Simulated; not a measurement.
AuIr:
```yaml
crystal:
  lattice:
    - [2.52679, 0.00000, 0.00000]
    - [0.00000, 4.68518, 0.00000]
    - [0.00000, 0.00000, 26.00000]
  atoms:
    - { symbol: Au, position: [0.00000, 0.00000, 0.50000] }
    - { symbol: Ir, position: [0.50000, 0.50000, 0.50000] }
```
Free-standing layer in the xy plane with vacuum along z and no interaction between images.

Relaxed with r²SCAN+D4.

Task: All from r²SCAN+D4 (plane waves, PAW), unless another level is named. Give the electronic character.

Result: metallic.

Task: Predict the work function.

Result: 6.12 eV.

Space group Pmmm. The layer was typed in or built on a layer type; whether it exists free-standing was not checked. It is flat by the symmetry kept. Symmetry was held in the r²SCAN+D4 relaxation; its stability against distortions is not shown here. No spin polarisation was allowed. The pairwise dispersion correction was not fitted to metals. Scalar-relativistic: spin–orbit coupling is off unless named, which matters more the heavier the elements.

Potentials: the later of the program's two PAW sets.
